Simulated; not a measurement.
Raman lines of transverse zone-centre modes from DFT-LDA with PAW potentials:

ω (cm⁻¹): 121 (vw), 159 (vw), 233 (vw), 250 (vw), 447 (vs), 521 (w), 582 (vw), 822 (vw), 848 (w), 919 (vw)

**Question.** Pick the material that matches.
A) BaSnO3, cubic perovskite
B) GeO2, P3_121 (Ge on 3a, O on 6c)
C) BeO, P6_3mc (Pearson symbol hP12)
D) TiPbO3, P4mm (Ti on 1b, Pb on 1a, O on 1b, O on 2c)

**Answer.** B, GeO2, P3_121 (Ge on 3a, O on 6c)

The LDA relaxation kept the symmetry of its start; phonons on a q-mesh show no instability.

Potentials: the later of the program's two PAW sets.
